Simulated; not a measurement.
# CmSb (rocksalt structure)

Computed with an electronic-structure code (plane waves, PAW, 420 eV cutoff): PBEsol, scalar-relativistic, collinear spin, 8×8×8 k-mesh, Gaussian smearing of 0.05 eV; PAW files: the program's generated set soft_2.

```
Cm Sb
1.0
     0.00000    3.09968    3.09968
     3.09968    0.00000    3.09968
     3.09968    3.09968    0.00000
Cm Sb
1 1
Direct
  0.50000 0.50000 0.50000
  0.00000 0.00000 0.00000
```

The cell was built from a prototype; rock salt is the usual structure of such lanthanide and actinide compounds.

Magnetic state: ferromagnetic, site spin moments Cm 6.75; Sb -0.07 μB.

Task: Which orbitals carry the states at the Fermi level, and how many states are there?

Result: Within 0.1 eV of it: Cm 6d 56 %, Sb 5p 28 %, Cm 5f 14 % (shares among the projected shells). The density of states at the Fermi level is about 0.3 states/eV per cell, averaged over 0.3 eV.

Density of states (tetrahedra, averaged over 0.5 eV; states/eV per cell of 2 atoms; energy in eV from the Fermi level):

| E (eV) | DOS |
| --- | --- |
| -4.60 | 0.1 |
| -4.10 | 0.7 |
| -3.60 | 1.6 |
| -3.10 | 13.1 |
| -2.60 | 2.1 |
| -2.10 | 1.6 |
| -1.60 | 4.1 |
| -1.10 | 2.1 |
| -0.60 | 0.6 |
| -0.10 | 0.3 |
| 0.40 | 2.2 |
| 0.90 | 11.5 |
| 1.40 | 1.4 |
| 1.90 | 1.3 |
| 2.40 | 1.4 |
| 2.90 | 2.4 |
| 3.40 | 2.7 |
| 3.90 | 1.9 |
| 4.40 | 2.8 |
| 4.90 | 1.6 |
| 5.40 | 2.3 |
| 5.90 | 1.7 |

Formal charges Cm³⁺, Sb³⁻ leave Cm³⁺ with an open 5f⁷ shell. The run still finds no gap: within 0.1 eV of the Fermi level the projected states are 56 % Cm 6d, 28 % Sb 5p, 14 % Cm 5f.

Hund's first rule gives Cm³⁺ with 7 f electrons 7 unpaired spins, a spin moment of 7 μB; the run has 6.75 μB on Cm (atomic spheres) and 7.18 f electrons on orthogonalised orbitals. The moment is close to the ion's, so in this run the shell is localised and nearly fully polarised.

Without a U the 5f levels of Cm lie too near the Fermi level, so their share of the states there, and what hangs on it, is overstated. Scalar-relativistic only: spin–orbit splittings of the heavy atoms' levels are missing. Site moments are of spin, integrated over atomic spheres. Only parallel moments were tried, so the real magnetic order may be another.

Run time: a run of the calculation behind this (2 atoms in its input, 2 SCF iterations) took 5.1 s of wall time on 4 threads (processor not recorded). The program was a development build.
